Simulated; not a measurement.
**Relaxing IrS**

Method: DFT PBEsol, scalar-relativistic, plane waves, PAW. Run with 420 eV cutoff, 12×12×8 k-mesh, Gaussian smearing of 0.10 eV, no spin polarisation.

What was changed in TeRh: Rh → Ir, Te → S on all its sites, cell and atoms relaxed.

Spin–orbit coupling is left out, which can shift energies with elements as heavy as these.

Command:

```bash
dft run input.yaml --threads 1 --pin off --max-ram 2560MiB --backend cpu --events-out ev --progress --plain --runs-dir out
```

Input:

```yaml
crystal:
  lattice:
    - [3.6731008186, 0.0, 0.0]
    - [-1.8365504093, 3.1809986196, 0.0]
    - [0.0, 0.0, 5.1368204876]
  atoms:
    - { symbol: S, position: [0.3333333333, 0.6666666667, 0.25] }
    - { symbol: S, position: [0.6666666667, 0.3333333333, 0.75] }
    - { symbol: Ir, position: [0.0, 0.0, 0.0] }
    - { symbol: Ir, position: [0.0, 0.0, 0.5] }
basis:
  ecutwfc: 420
kpoints:
  mp_grid: { grid: [12, 12, 8] }
hamiltonian:
  xc: pbesol
scf:
  occupations: { method: gaussian, width: 0.1 }
output:
  forces: true
  stress: true
  eigenvalues: true
  write_density: true
  write_potential: true
  elf: true
  volumetric_format: npy
relax:
  adjacent_minimum: "off"
  f_tol: 0.01
  max_steps: 60
  cell: { stress_tol: 0.1 }
```

F is the free energy. Steps run on the plane waves of an earlier cell, but the last one, and at times one on the way, on a freshly chosen basis, so a repeated geometry can differ a little in energy.

Steps:

```
step F − F(1) (eV) largest force component (eV/Å) V (Å³/atom) P (GPa)
   1         0.0000                           0.000       15.005     2.78
   2        -0.2782                           0.000       15.126    -3.33
   3        -0.3159                           0.000       14.733     0.85
   4        -0.3165                           0.000       14.787     0.07
   5        -0.3165                           0.000       14.791     0.00
   6        -0.3164                           0.000       14.791     0.01
```

Relaxed structure:

```xyz
4
Lattice="3.5397 0.0000 0.0000 -1.7699 3.0655 0.0000 0.0000 0.0000 5.4524" Properties=species:S:1:pos:R:3 pbc="T T T"
S     0.0000    2.0436    1.3631
S     1.7699    1.0218    4.0893
Ir    0.0000    0.0000    0.0000
Ir    0.0000    0.0000    2.7262
```

It takes space group P6_3/mmc (No. 194, hexagonal). The conventional cell has a = 3.540 Å, b = 3.540 Å, c = 5.452 Å, α = 90.00°, β = 90.00°, γ = 120.00°. S (site symmetry -6m2) has 6 Ir at 2.46 Å as nearest neighbours. Around Ir (site symmetry -3m) lie 6 S at 2.46 Å and 2 Ir at 2.73 Å.

The run converged. It took 25 s on 1 thread of Intel(R) Xeon(R) 6975P-C (Granite Rapids) (shared host), peak memory 0.49 GiB.